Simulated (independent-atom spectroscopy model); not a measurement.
**X-ray reflectivity of IrO₂ / SiC**

Simulated: specular X-ray reflectivity by Parratt recursion with Névot-Croce roughness and Henke factors; no beam divergence or background; θ is the grazing angle of incidence, not 2θ. Photon energy 8047.8 eV; layers from the top.

```
layer  density (g/cm³)  thickness (nm)  roughness of its top (nm)
 IrO₂            10.39            3.95                       0.79
  SiC             3.21       substrate                        0.5
```

| θ (°) | log₁₀ R |
| --- | --- |
| 0.1 | -0.02 |
| 0.15 | -0.03 |
| 0.2 | -0.05 |
| 0.25 | -0.08 |
| 0.3 | -0.35 |
| 0.35 | -0.53 |
| 0.4 | -0.69 |
| 0.45 | -0.85 |
| 0.5 | -1.00 |
| 0.55 | -1.16 |
| 0.6 | -1.33 |
| 0.65 | -1.50 |
| 0.7 | -1.68 |
| 0.75 | -1.87 |
| 0.8 | -2.07 |
| 0.85 | -2.28 |
| 0.9 | -2.52 |
| 0.95 | -2.79 |
| 1 | -3.09 |
| 1.05 | -3.46 |
| 1.1 | -3.93 |
| 1.15 | -4.67 |
| 1.2 | -7.32 |
| 1.25 | -4.86 |
| 1.3 | -4.40 |
| 1.35 | -4.19 |
| 1.4 | -4.09 |
| 1.45 | -4.05 |
| 1.5 | -4.04 |
| 1.55 | -4.07 |
| 1.6 | -4.12 |
| 1.65 | -4.19 |
| 1.7 | -4.28 |
| 1.75 | -4.39 |
| 1.8 | -4.51 |
| 1.85 | -4.65 |
| 1.9 | -4.80 |
| 1.95 | -4.97 |
| 2 | -5.14 |
| 2.05 | -5.32 |

The reflectivity stays below one half from 0.3° on. Away from its ends the grid shows 1 minimum deeper than 0.02 in log₁₀ R, and log₁₀ R is -5.3 at 2.05°.
